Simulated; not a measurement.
ZrCl4:
```yaml
crystal:
  lattice:
    - [6.36496, 0.00000, 0.00000]
    - [0.00000, 7.47773, 0.00000]
    - [-2.03125, 0.00000, 5.94035]
  atoms:
    - { symbol: Zr, position: [0.00000, 0.83038, 0.75000] }
    - { symbol: Zr, position: [0.00000, 0.16962, 0.25000] }
    - { symbol: Cl, position: [0.74432, 0.36640, 0.01906] }
    - { symbol: Cl, position: [0.25568, 0.63360, 0.98094] }
    - { symbol: Cl, position: [0.25568, 0.36640, 0.48094] }
    - { symbol: Cl, position: [0.74432, 0.63360, 0.51906] }
    - { symbol: Cl, position: [0.22689, 0.89383, 0.49932] }
    - { symbol: Cl, position: [0.77311, 0.10617, 0.50068] }
    - { symbol: Cl, position: [0.77311, 0.89383, 0.00068] }
    - { symbol: Cl, position: [0.22689, 0.10617, 0.99932] }
```

Relaxed with r²SCAN+D4. Special points in fractions of this cell's reciprocal vectors: Γ (0.000, 0.000, 0.000); Z (0.000, 0.500, 0.000); D (0.000, 0.500, 0.500); B (0.000, 0.000, 0.500); A (-0.500, 0.000, 0.500); E (-0.500, 0.500, 0.500); C2 (-0.500, 0.500, 0.000); Y2 (-0.500, 0.000, 0.000).

List the band energies nearest the valence-band maximum at these points for the unnamed program at the r²SCAN+D4 level (PAW).

In eV from the valence-band maximum; about four levels below and three above (degenerate sets whole), none deeper than 8.9 eV; points with the same levels are listed once.

| k | below | above |
|---|---|---|
| Γ | -0.35 -0.26 -0.04 0.00 | 4.08 4.16 4.29 |
| Z | -0.38 -0.29 -0.26 -0.20 | 4.09 4.27 4.27 |
| D | -0.41 -0.41 -0.28 -0.28 | 4.26 4.26 4.36 4.36 |
| B | -0.30 -0.30 -0.14 -0.14 | 4.18 4.18 4.35 4.35 |
| A | -0.45 -0.45 -0.03 -0.03 | 4.13 4.13 4.31 4.31 |
| E | -0.27 -0.27 -0.17 -0.17 | 4.20 4.20 4.30 4.30 |
| C2 | -0.42 -0.39 -0.26 -0.25 | 4.05 4.27 4.32 |
| Y2 | -0.35 -0.33 -0.24 -0.22 | 4.20 4.21 4.21 |

Space group P2/c. The workflow started from a Materials Project entry (that database holds measured and hypothetical structures alike); the Crystallography Open Database files this formula in space group No. 13, but the cells were not matched. Its standing as an ambient phase is unchecked. The cell was relaxed with r²SCAN+D4 under the symmetry of its start; whether a distortion lowers the energy is not shown. No spin polarisation was allowed. Scalar-relativistic: spin–orbit coupling is off unless named, which matters more the heavier the elements.

Potentials: the later of the program's two PAW sets.
